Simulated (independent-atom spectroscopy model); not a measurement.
Simulated ion backscattering from a thin film (Rutherford cross sections with L'Ecuyer screening, mean atomic weights, no energy loss or resonances); ideal resolution, and atoms about as light as the ion give no peak. Conditions: 1 MeV ⁴He ions, scattering angle 165°.

Problem. Which composition gives this spectrum?

```csv
energy (keV),relative intensity
879,100.0
927,84.8
```

In this model the signal per atom, relative to the largest, is 0.393 for the peak at 879, 1.00 for the peak at 927.

A. Sb₂Pb
B. SbPb
C. Sb₃Pb
D. SbPb₄

Solution. C. Assignments: 879 Sb, 927 Pb. Intensity over signal per atom gives Sb 100.0/0.393 ≈ 250, Pb 84.8/1.00 ≈ 85, in the ratio 3 : 1.
